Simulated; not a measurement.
## YbC (WC-type structure)

Computed with an electronic-structure code (plane waves, PAW, 420 eV cutoff): PBE+U (U_eff = 6 eV on Yb 4f), scalar-relativistic, collinear spin, Γ-centred 6×6×6 mesh, 0.05 eV Gaussian smearing; PAW files: the program's generated set soft_2.

```
CELL_PARAMETERS angstrom
3.49498 0.00000 0.00000
-1.74749 3.02674 0.00000
0.00000 0.00000 3.18065
ATOMIC_POSITIONS crystal
Yb 0.00000 0.00000 0.00000
C 0.66667 0.33333 0.50000
```

The structure was built from a prototype; whether the compound forms in it isn't claimed.

Starting moments: Yb 0.05 μB on each such atom, all parallel.

Two runs on this cell, alike but for how the open shells were started and searched, both converged. The ends of their outputs, energies left out:

Run A:

```
Magnetization:  0.0000 μB (14.0000 up, 14.0000 down)
Absolute magnetization: 0.0000 μB (∫|ρ↑−ρ↓|, with the PAW one-centre terms)
Per-site moments (μB) at R_I (Å): [(0.00000, 1.05979), (-0.00002, 1.05979)]
Entropy (-TS):   -0.005205 eV (-2.602 meV/atom)
Fermi energy:    12.354369 eV
--- Stress (GPa, compression-positive) ---
       -0.165264       0.000000       0.000000
        0.000000      -0.165264       0.000000
        0.000000       0.000000      -0.248202
  P = ⅓ Tr σ = -0.1929 GPa (-1.929 kbar)
--- Löwdin populations: 2 sites ---
  site symbol       q [e]    m [muB]
     0     Yb     23.7544     0.0000
     1      C      4.2270     0.0000
--- Occupation matrices: 1 shell (run DFT+U table (all-electron-ortho-atomic); ε = 1.24e-2) ---
  Yb0 f_4F up     Tr n = 6.8734  λ = 0.966 0.966 0.985 0.985 0.988 0.990 0.995  [2× z(x2-y2) 0.50 E''(1.00) | 5× z3 0.20 E'(0.40)]
  Yb0 f_4F dn     Tr n = 6.8734  λ = 0.966 0.966 0.985 0.985 0.988 0.990 0.995  [2× z(x2-y2) 0.50 E''(1.00) | 5× z3 0.20 E'(0.40)]
```

Run B:

```
Magnetization: 1.1377 μB (14.5689 up, 13.4311 down)
Absolute magnetization: 1.1422 μB (∫|ρ↑−ρ↓|, with the PAW one-centre terms)
Per-site moments (μB) at R_I (Å): [(0.15704, 1.05979), (0.75375, 1.05979)]
Entropy (-TS):   -0.002683 eV (-1.342 meV/atom)
Fermi energy:    12.374182 eV
--- Stress (GPa, compression-positive) ---
        1.715041       0.000000       0.000000
        0.000000       1.715041       0.000000
        0.000000       0.000000      -1.020277
  P = ⅓ Tr σ = 0.8033 GPa (8.033 kbar)
--- Löwdin populations: 2 sites ---
  site symbol       q [e]    m [muB]
     0     Yb     23.7340     0.1932
     1      C      4.2451     0.9383
--- Occupation matrices: 1 shell (run DFT+U table (all-electron-ortho-atomic); ε = 5.97e-5) ---
  Yb0 f_4F up     Tr n = 6.9186  λ = 0.982 0.982 0.989 0.989 0.990 0.990 0.996  [2× z(x2-y2) 0.50 E''(1.00) | 2× xz2 0.50 E'(1.00) | z3 1.00 A2''(1.00) | x(x2-3y2) 1.00 A2'(1.00) | y(3x2-y2) 1.00 A1'(1.00)]
  Yb0 f_4F dn     Tr n = 6.8473  λ = 0.967 0.967 0.979 0.979 0.980 0.983 0.993  [2× z(x2-y2) 0.50 E''(1.00) | 2× xz2 0.50 E'(1.00) | x(x2-3y2) 1.00 A2'(1.00) | z3 1.00 A2''(1.00) | y(3x2-y2) 1.00 A1'(1.00)]
```

Problem. Which run ended in a state above the other, and by how much?

Solution. Run A, by 14.0 meV/atom. 

Problem. How was each started, and what does that suggest?

Solution. The higher one: carried from the relaxation. The lower one: from atoms, symmetry kept, no search for lower states. That state was reached by 3 of 4 converged starts: from atoms, symmetry kept, no search for lower states; from atoms, default search; from atoms, wider search. Convergence alone doesn't show that the lowest state was found, so several starts are run and the lowest energy is kept.

λ are the eigenvalues of the shell's occupation matrix; the brackets give the leading real orbital and the representation of each set, with weights.

Scalar-relativistic only: spin–orbit splittings of the heavy atoms' levels are missing. Site moments are of spin, integrated over atomic spheres. A U this large suits insulating oxides and halides; in metallic or weakly ionic compounds it tends to overlocalise the f shell and to swell the cell, often by several per cent. Moments, order and f weight that it makes in a metal aren't predictions. The k-mesh is coarse, so small energy differences aren't converged.

The pressure of the lower state is 0.8 GPa, since the cell was relaxed in another state.

Time and hardware: 5 of the runs behind this (inputs of 2 atoms) took 3.1 to 34 s of wall time each (median 33 s), on 2 threads of Arm Neoverse V2. Launch command: `dft run input.yaml --threads 2 --pin off --max-ram 2662MiB --backend cpu --events-out ev --progress --plain --runs-dir out`. The hosts were shared, so the times are rough. The program was a development build.
